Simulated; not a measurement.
Ca2ZnN2 in space group I4/mmm (No. 139; Zn on 2a, Ca on 4e, N on 4e) at seven volumes, the unnamed program at the PBE level (PAW), shape and atoms relaxed at each. One row is withheld.

```csv
V (Å³/atom),P (GPa)
14.802,9.14
15.290,5.58
15.778,2.56
16.266,0.00
16.754,-2.16
17.242,-3.99
17.730,?
```

Question: Fit the shown pressures and predict the withheld one.

Answer: P = (3/2)B₀(x^(7/2) − x^(5/2))[1 + (3/4)(B′ − 4)(x − 1)] with x = (V₀/V)^(2/3). Least squares on the six rows gives V₀ = 16.267 Å³/atom, B₀ = 78.2 GPa, B′ = 4.52. At V = 17.730, x = 0.9442 and P = -5.55 GPa. The run itself gave -5.50 GPa.

The workflow started from an entry of the Crystallography Open Database (COD). Whether it is the stable phase at ambient conditions was not checked. Symmetry was held in the PBE relaxation; its stability against distortions is not shown here.

Potentials: the later of the program's two PAW sets.
